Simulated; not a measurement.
# Cr2Ge6Mo and its competing phases

Level of theory: DFT PBE, scalar-relativistic, plane waves, PAW. Settings: cutoff 420 eV, Γ-centred meshes spaced at most about 0.3 Å⁻¹, and about 0.25 Å⁻¹ or finer for metals (2π included), Gaussian smearing. No spin polarisation.

Energies over the elements count from the elements' standard structures at the same level, with no fitted energy shifts.

Temperature and zero-point effects are left out.

The competitors are the elements and 8 reference phases of this chemical system (from databases or known types: Cr3Ge, Cr3Mo, Cr5Ge3, CrGe, CrMo, Ge2Mo, Ge3Mo5, GeMo3), relaxed at the same level; other known phases may be missing.

The candidate was reached from: Cr/Mo ordered on a cell of Ge2Mo.

```
CELL_PARAMETERS angstrom
0.00000 4.07643 6.93541
2.31457 0.00000 6.93541
2.31457 4.07643 0.00000
ATOMIC_POSITIONS crystal
Cr 0.33296 0.33296 0.66704
Cr 0.66704 0.66704 0.33296
Ge 0.66087 0.33913 0.66087
Ge 0.99114 0.67122 0.32878
Ge 0.32878 0.00886 0.99114
Ge 0.33913 0.66087 0.33913
Ge 0.67122 0.99114 0.00886
Ge 0.00886 0.32878 0.67122
Mo 0.00000 0.00000 0.00000
```

Question: Where does it stand against these competitors?

Answer: Not stable. Its formation energy is 0.008 eV/atom. The lowest competing mixture at this composition is this:

| phase | space group | source | share of atoms | ΔE_f (eV/atom) |
| --- | --- | --- | --- | --- |
| Ge | - | element | 0.3704 | -0.0032 |
| Cr3Ge | Pm-3n (No. 223) | Materials Project | 0.2963 | -0.110 |
| Ge2Mo | Pnma (No. 62) | COD | 0.3333 | -0.162 |

The lowest database cell of Ge (-0.0032) lies slightly below the reference, hence the non-zero entry.

The mixture lies at -0.088 eV/atom, and the candidate lies 96 meV/atom above it. The candidate matches no cell in the subsets of the Crystallography Open Database and the Materials Project at hand. It is metastable at best. Whether it is a true minimum wasn't tested by phonons. It holds Ge–Ge bonds in all directions (shortest 2.61 Å).
